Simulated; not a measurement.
The relaxed structure here is a generated cell of BAs: the first start was made by placing the elements on the sites of a structure type, and the end was not matched to a known phase here, so it may be hypothetical. Known forms of BAs include space group No. 216.

A relaxed structure of BAs. Level of theory: r2SCAN (plane waves to 500 eV, PAW, scalar-relativistic).

```cif
data_As4B4
_chemical_formula_sum 'B4 As4'
_space_group_name_H-M_alt 'P 1'
_space_group_IT_number 1
_cell_length_a 5.26280
_cell_length_b 5.26280
_cell_length_c 5.26280
_cell_angle_alpha 109.471
_cell_angle_beta 109.471
_cell_angle_gamma 109.471
loop_
_space_group_symop_operation_xyz
  'x, y, z'
loop_
_atom_site_label
_atom_site_type_symbol
_atom_site_fract_x
_atom_site_fract_y
_atom_site_fract_z
_atom_site_occupancy
B1 B 0.74319 0.74319 0.74319 1
B2 B 0.50000 0.00000 0.75681 1
B3 B 0.00000 0.75681 0.50000 1
B4 B 0.75681 0.50000 0.00000 1
As1 As 0.37368 0.37368 0.37368 1
As2 As 0.50000 0.00000 0.12632 1
As3 As 0.00000 0.12632 0.50000 1
As4 As 0.12632 0.50000 0.00000 1
```

Q: Determine the symmetry and give the standard cell with its independent sites.

A: Space group I2₁3 (No. 199); a = 6.0770 Å, b = 6.0770 Å, c = 6.0770 Å, α = 90.00°, β = 90.00°, γ = 90.00°

```tsv
atom	site	symmetry	x	y	z
B	8a	.3.	0.3716	0.3716	0.3716
As	8a	.3.	0.1868	0.1868	0.1868
```

Q: Give the shortest distances between elements (the closest pairs, up to four, under 3.6 Å).

A: As–B 1.94 Å; B–B 2.15 Å; As–As 2.40 Å.

| Property | Value |
|---|---|
| Volume per atom | 14.03 Å³ |
| Density | 5.07 g/cm³ |
| Band gap | zero (metallic) |
| Density of states at the Fermi level | about 0.090 states/eV/atom (0.05 eV Fermi–Dirac broadening, 11×11×11 k-mesh) |

No spin polarisation in the result.

The run could not lose the symmetry of its start: the end is stationary, and may be a saddle point rather than a minimum.
